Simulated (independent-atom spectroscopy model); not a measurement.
## Rb₂CrAgF₆: microprobe k-ratios

Material: Rb₂CrAgF₆, density 4.368 g/cm³ (from a DFT-relaxed cell). k-ratios are calculated against notional pure-element standards by Monte Carlo with 8000 tracks; absorption is included, secondary fluorescence is not, and H to Be give no line. Absorption of lines under 1 keV comes from tables that are poor there, so their k-ratios are uncertain by tens of per cent; lines near an edge of the matrix are ill-defined too.

Input settings:

```yaml
task: "epma"
elements: ["Rb", "Cr", "Ag", "F"]
counts: [2, 1, 1, 6]
density: 4.368   # g/cm^3
beam_energy: 10.0   # keV
take_off_angle: 40   # deg
```

Beam 10 keV at normal incidence, take-off angle 40°.

| line | mass share (%) | k-ratio | k / mass fraction | escaping fraction | mean depth (nm) |
| --- | --- | --- | --- | --- | --- |
| Rb Lα | 38.4 | 0.328 | 0.85 | 0.83 | 200 |
| Cr Kα | 11.7 | 0.118 | 1.01 | 0.98 | 130 |
| Ag Lα | 24.3 | 0.208 | 0.86 | 0.91 | 180 |
| F Kα | 25.6 | 0.138 | 0.54 | 0.39 | 220 |

Run: 0.44 s of CPU time on 1 thread of Intel(R) Xeon(R) Processor @ 2.60GHz (shared host), peak memory 0.87 GiB. The time includes the standards where they had not yet been cached.
